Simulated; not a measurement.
# Na$_{2}$S: energy from the work of forces and stress

```
CELL_PARAMETERS angstrom
0.00000 3.26300 3.26300
3.26300 0.00000 3.26300
3.26300 3.26300 0.00000
ATOMIC_POSITIONS crystal
Na 0.25000 0.25000 0.25000
Na 0.75000 0.75000 0.75000
S 0.00000 0.00000 0.00000
```

All numbers below come from an electronic-structure code, DFT PBEsol, scalar-relativistic, plane waves, PAW.

Settings: cutoff 420 eV, Γ-centred mesh 8×8×8 on the computed 3-atom cell, Gaussian smearing of 0.02 eV; no spin polarisation.

At the start the stress (GPa, compression positive, xx yy zz yz xz xy) is -0.32 -0.32 -0.32 0.00 0.00 0.00 and all forces are under 0.005 eV/Å. Each variant moves atoms by u and then strains the cell by ε, so an atom ends at (r + u)(1 + ε); shears are tensor components, each standing twice in ε. The starting volume is 69.48 Å³.

Variant 1: strain (xx yy zz yz xz xy, %) 3.55 3.55 3.55 0.00 0.00 0.00. There the stress is -2.67 -2.67 -2.67 0.00 0.00 0.00 GPa.

Variant 2: strain (xx yy zz yz xz xy, %) -1.98 -3.55 -5.29 0.00 6.00 0.00, moves (Å) Na1 (0.000, -0.172, 0.000); Na2 (0.000, -0.022, 0.000); S3 (0.000, 0.194, 0.000). There the stress is 5.02 4.27 6.14 0.00 -3.38 0.00 GPa and the forces (eV/Å) are Na1 (0.00, 0.50, 0.00); Na2 (0.00, 0.75, 0.00); S3 (0.00, -1.25, 0.00).

Variant 3: strain (xx yy zz yz xz xy, %) 4.76 4.76 4.76 0.00 0.00 0.00. There the stress is -3.22 -3.22 -3.22 0.00 0.00 0.00 GPa.

Variant 4: strain (xx yy zz yz xz xy, %) -0.61 -0.61 -0.61 2.00 -2.00 -2.00, moves (Å) Na1 (-0.049, 0.049, 0.049); Na2 (-0.032, 0.032, 0.032); S3 (0.081, -0.081, -0.081). There the stress is 0.80 0.80 0.80 -0.48 0.48 0.48 GPa and the forces (eV/Å) are Na1 (0.19, -0.19, -0.19); Na2 (0.12, -0.12, -0.12); S3 (-0.31, 0.31, 0.31).

Question: Estimate each change of free energy from forces and stresses by the trapezoid rule along the path (r + tu)(1 + tε), t from 0 to 1, and compare with the computed change.

Answer: The derivative of the energy along the path is −F·u(1 + tε) for the atoms and −V σ(1 + tε)⁻¹ : ε for the cell, with F, σ and V taken at t (σ positive in compression; 1 eV/Å³ = 160.2 GPa). Averaging t = 0 and t = 1 gives, in meV per atom:
| variant | work on atoms | work on cell | sum | computed |
| --- | --- | --- | --- | --- |
| 1 | 0.0 | 24.5 | 24.5 | 25.7 |
| 2 | 55.3 | 67.4 | 122.7 | 105.3 |
| 3 | 0.0 | 39.8 | 39.8 | 42.5 |
| 4 | 19.6 | 4.8 | 24.4 | 24.7 |

The rule is exact for a quadratic energy surface and overshoots a term ct³ by c/2, so the difference between the last two columns measures the net anharmonic part along the path (terms of opposite sign can cancel, and the finite basis adds a little): 1 to 17 % here. The largest difference belongs to a path far outside the harmonic range.

Time and hardware: 5 timed runs behind this (PBEsol single point; inputs of 3 atoms) took 1 to 6.9 s of wall time each (median 1.2 s), on one thread (processor not recorded). The program was a development build.
